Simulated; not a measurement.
With PBEsol (plane waves, PAW), NaCuO2 in the monoclinic phase (C2/m; Na on 2c, Cu on 2a, O on 4i) relaxes to a = 6.486 Å, b = 2.736 Å, c = 6.058 Å, β = 120.7°. Cu has 4 nearest neighbours from 1.83 Å (square planar). Its formation energy from the elements is -0.98 eV/atom, with no fitted shifts.

The Kohn–Sham gap is 0.46 eV (indirect). The screened hybrid HSE06 puts the gap at 2.54 eV. The electron mass is 0.45, 0.69, 3.6 mₑ (principal values). The hole mass is 1.7, 2.9, 13 mₑ (principal values).

The bulk modulus is 527 kbar. Born charges are Na +1.20, Cu +1.84, O -1.52 e. Bader charges are Na +0.86, Cu +1.16, O -1.01 e.

The first step of the workflow began from a Materials Project structure, measured or hypothetical; the Crystallography Open Database files this formula in space group No. 12, but the cells were not matched. Its standing as an ambient phase is unchecked. Symmetry was held in the PBEsol relaxation; its stability against distortions is not shown here. The run is not spin-polarised. No Hubbard U is applied. The references are the lowest solids computed at this level, not always the standard phases (solids in place of the gases).

Potentials: the later of the program's two PAW sets.
